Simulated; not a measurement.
A starting guess for YbGe2:

```yaml
crystal:
  lattice:
    - [0.00000, 4.67887, 4.83927]
    - [2.71662, 0.00000, 4.83927]
    - [2.71662, 4.67887, 0.00000]
  atoms:
    - { symbol: Ge, position: [0.66350, 0.33650, 0.66350] }
    - { symbol: Ge, position: [0.33650, 0.66350, 0.33650] }
    - { symbol: Ge, position: [0.58650, 0.91350, 0.58650] }
    - { symbol: Ge, position: [0.91350, 0.58650, 0.91350] }
    - { symbol: Yb, position: [0.00000, 0.00000, 0.00000] }
    - { symbol: Yb, position: [0.25000, 0.25000, 0.25000] }
```

Spin-polarised; directions of the starting spins, atom by atom: 0 0 0 0 ↑ ↑.

**Question.** What pressure and largest force component does plane-wave PAW PBE find here?

**Answer.** 2.8 GPa and 0.29 eV/Å.

**Question.** Cell and atoms are relaxed under the start's symmetry. What changes?

**Answer.** The volume grows by 5.1 % and the energy changes by -69 meV/atom; space group Fddd. Structure at the end of this first relaxation, on a coarse k-mesh:
```yaml
crystal:
  lattice:
    - [0.00000, 4.27995, 5.13515]
    - [2.94019, 0.00000, 5.13515]
    - [2.94019, 4.27995, 0.00000]
  atoms:
    - { symbol: Ge, position: [0.64742, 0.35258, 0.64742] }
    - { symbol: Ge, position: [0.35258, 0.64742, 0.35258] }
    - { symbol: Ge, position: [0.60258, 0.89742, 0.60258] }
    - { symbol: Ge, position: [0.89742, 0.60258, 0.89742] }
    - { symbol: Yb, position: [0.00000, 0.00000, 0.00000] }
    - { symbol: Yb, position: [0.25000, 0.25000, 0.25000] }
```

The cell is a constructed one: a structure type filled with these elements; neither database checked (COD, Materials Project) lists it. Its standing as an ambient phase is unchecked. Symmetry was held in the PBE relaxation; whether a distortion lowers the energy is not shown. The workflow began spin-polarised and lost its moments. The 4f shell is in the valence. No Hubbard U is applied. Spin–orbit coupling is left out wherever it is not named.

Potentials: the later of the program's two PAW sets.
